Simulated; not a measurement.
## Property card for two-dimensional Cr$_{2}$CF$_{2}$

Cr2CF2:
```yaml
crystal:
  lattice:
    - [3.03911, 0.00000, 0.00000]
    - [-1.51956, 2.63195, 0.00000]
    - [0.00000, 0.00000, 35.00000]
  atoms:
    - { symbol: F, position: [0.33333, 0.66667, 0.43682] }
    - { symbol: Cr, position: [0.66667, 0.33333, 0.47124] }
    - { symbol: C, position: [0.00000, 0.00000, 0.50000] }
    - { symbol: Cr, position: [0.33333, 0.66667, 0.52876] }
    - { symbol: F, position: [0.66667, 0.33333, 0.56318] }
```
The run is spin-polarised; directions of the spins, atom by atom: 0 ↓ 0 ↑ 0.
Free-standing layer in the xy plane with vacuum along z and no interaction between images.

Method: plane-wave PAW PBE. Lattice and atoms are relaxed at this level; other levels are named.

### Structure

```json
{
  "In-plane lattice": "a = 3.039 Å",
  "distance_between_the_outermost_nuclei": "4.42 Å"
}
```

### Electronic structure

```json
{
 "band_gap": "1.17 eV (indirect)",
 "valence_band_maximum": "at M",
 "conduction_band_minimum": "near Γ on the Γ–M line (one step from Γ on a 24 × 24 mesh, so its exact place is not resolved)",
 "Ionisation potential (Kohn–Sham)": "6.24 eV",
 "Electron affinity (Kohn–Sham)": "5.07 eV",
 "Hole effective mass, in the valley at M = (0, 1/2)": "5.2 along x, 7.5 along y (mₑ)"
}
```

### Magnetism

```json
{
  "magnetic_order": "antiferromagnetic",
  "net_moment": "0.00 μB per atom"
}
```

Space group P-3m1 (M2XT2 MXene (fcc sites)-type). The layer was typed in or built on a layer type; whether it exists free-standing was not checked. The PBE relaxation kept the symmetry of its start, as lowered by the spin order; its stability against distortions is not shown here. Magnetic state: antiferromagnetic, chosen from 4 collinear starts compared at one fixed geometry (ties went to the first, and starts can fall back to one state), not a proven ground state. No Hubbard U is applied. Point labels and valley counts follow the cell and symmetry of the run, lower than the named group.

Potentials: the later of the program's two PAW sets.
